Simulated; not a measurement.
TaRu (L1₀ or tetragonal B2, P4/mmm) under volume change, PBE in a plane-wave PAW code, shape and atoms relaxed at each volume.

```json
[
 {"V (Å³/atom)": "14.552", "E − E(relaxed) (meV/atom)": "119.9", "P (GPa)": "29.02"},
 {"V (Å³/atom)": "15.032", "E − E(relaxed) (meV/atom)": "[?]", "P (GPa)": "[?]"},
 {"V (Å³/atom)": "15.511", "E − E(relaxed) (meV/atom)": "[?]", "P (GPa)": "[?]"},
 {"V (Å³/atom)": "15.991", "E − E(relaxed) (meV/atom)": "0.0", "P (GPa)": "0.00"},
 {"V (Å³/atom)": "16.471", "E − E(relaxed) (meV/atom)": "10.7", "P (GPa)": "-6.99"},
 {"V (Å³/atom)": "16.950", "E − E(relaxed) (meV/atom)": "40.8", "P (GPa)": "-12.95"},
 {"V (Å³/atom)": "17.430", "E − E(relaxed) (meV/atom)": "87.4", "P (GPa)": "-18.03"}
]
```

Q: Some entries are withheld; supply them.

A: 
- 15.032, E − E(relaxed) (meV/atom): 50.3
- 15.032, P (GPa): 17.76
- 15.511, E − E(relaxed) (meV/atom): 11.9
- 15.511, P (GPa): 8.17

Q: What does a third-order Birch–Murnaghan fit give for V₀, B₀ and B′?

A: V₀ = 15.99 Å³/atom, B₀ = 251 GPa, B′ = 4.3.

The workflow started from a Materials Project entry (that database holds measured and hypothetical structures alike); the Crystallography Open Database files this formula in space group No. 123, but the cells were not matched. Whether it is the stable phase at ambient conditions was not checked. The cell was relaxed with PBE under the symmetry of its start; of distortions, only those at the zone centre were tested. The run is not spin-polarised. Scalar-relativistic: spin–orbit coupling is off unless named, which matters more the heavier the elements.

Potentials: the later of the program's two PAW sets.
